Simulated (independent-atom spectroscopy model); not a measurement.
# X-ray reflectivity of Ru / MgO / MoS₂ / InSb / GaN

Simulated: specular X-ray reflectivity by Parratt recursion with Névot-Croce roughness and Henke factors; no beam divergence or background; θ is the grazing angle of incidence, not 2θ. Photon energy 6930.3 eV; layers from the top.

| layer | density (g/cm³) | thickness (nm) | roughness of its top (nm) |
| --- | --- | --- | --- |
| Ru | 12.35 | 2.8 | 0.21 |
| MgO | 3.54 | 44.4 | 0.65 |
| MoS₂ | 4.67 | 11.6 | 0.51 |
| InSb | 5.18 | 46.7 | 0.38 |
| GaN | 6.15 | substrate | 0.67 |

```
θ (°)  log₁₀ R
 0.06    -0.01
 0.07    -0.01
 0.08    -0.01
 0.09    -0.02
  0.1    -0.02
 0.11    -0.02
 0.12    -0.02
 0.13    -0.02
 0.14    -0.03
 0.15    -0.03
 0.16    -0.03
 0.17    -0.03
 0.18    -0.03
 0.19    -0.04
  0.2    -0.04
 0.21    -0.04
 0.22    -0.04
 0.23    -0.05
 0.24    -0.05
 0.25    -0.05
 0.26    -0.06
 0.27    -0.06
 0.28    -0.07
 0.29    -0.07
  0.3    -0.08
 0.31    -0.09
 0.32    -0.13
 0.33    -0.45
 0.34    -0.17
 0.35    -0.26
 0.36    -0.63
 0.37    -0.40
 0.38    -0.33
 0.39    -0.36
  0.4    -0.51
 0.41    -0.59
 0.42    -0.61
 0.43    -0.59
 0.44    -0.55
 0.45    -0.57
 0.46    -0.62
 0.47    -0.64
 0.48    -0.69
 0.49    -0.76
  0.5    -0.78
 0.51    -0.76
 0.52    -0.78
 0.53    -0.79
 0.54    -0.77
 0.55    -0.78
```

The reflectivity stays below one half from 0.36° on. Away from its ends the grid shows 4 minima deeper than 0.02 in log₁₀ R, and log₁₀ R is -0.8 at 0.55°.
